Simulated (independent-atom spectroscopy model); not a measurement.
# NdGe₂Rh₂: neutron scattering length density

Material: NdGe₂Rh₂, density 9.203 g/cm³ (from a cell in the Crystallography Open Database). Computed from tabulated neutron scattering lengths and cross sections; absorption goes as the wavelength, and magnetic scattering is left out. The compound holds a resonant absorber, so the scattering length and the 1/v rule are uncertain.

Input settings:

```yaml
task: "neutron"
elements: ["Nd", "Ge", "Rh"]
counts: [1, 2, 2]
density: 9.203   # g/cm^3
wavelength: 1.54   # A
hydrogen: "none present"
```

Wavelength 1.54 Å.

```
Scattering length density                                : 4.01 × 10⁻⁶ Å⁻²
Critical q                                               : 0.0142 Å⁻¹
Absorption coefficient                                   : 3.30 cm⁻¹
Incoherent coefficient                                   : 0.114 cm⁻¹
N × coherent cross section (no crystal structure)        : 0.369 cm⁻¹
1/e length, absorption and incoherent                    : 2.93 mm
X-ray scattering length density at Cu Kα (rₑNΣf₁, Henke) : 65.9 × 10⁻⁶ Å⁻²
```
